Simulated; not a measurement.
A starting guess for BaTiO3:

```
CELL_PARAMETERS angstrom
      3.99715     0.00000     0.00000
      0.00000     3.99715     0.00000
      0.00000     0.00000     3.99715
ATOMIC_POSITIONS crystal
  Ba 0.00000 0.00000 0.00000
  Ti 0.50000 0.50000 0.50000
  O  0.00000 0.50000 0.50000
  O  0.50000 0.50000 0.00000
  O  0.50000 0.00000 0.50000
```

What pressure does the unnamed program at the PBEsol level (PAW) find here?

-3.5 GPa.

Cell and atoms are relaxed under the start's symmetry. What changes?

The volume shrinks by 2.0 % and the energy changes by -3 meV/atom; space group Pm-3m. Structure at the end of this first relaxation, on a 6×6×6 k-mesh:
```
CELL_PARAMETERS angstrom
      3.96988     0.00000     0.00000
      0.00000     3.96988     0.00000
      0.00000     0.00000     3.96988
ATOMIC_POSITIONS crystal
  Ba 0.00000 0.00000 0.00000
  Ti 0.50000 0.50000 0.50000
  O  0.00000 0.50000 0.50000
  O  0.50000 0.50000 0.00000
  O  0.50000 0.00000 0.50000
```

This is a known high-temperature phase of the composition, computed here at zero pressure and temperature. Symmetry was held in the PBEsol relaxation; whether a distortion lowers the energy is not shown. No spin polarisation was allowed. Scalar-relativistic: spin–orbit coupling is off unless named, which matters more the heavier the elements.

Potentials: the later of the program's two PAW sets.
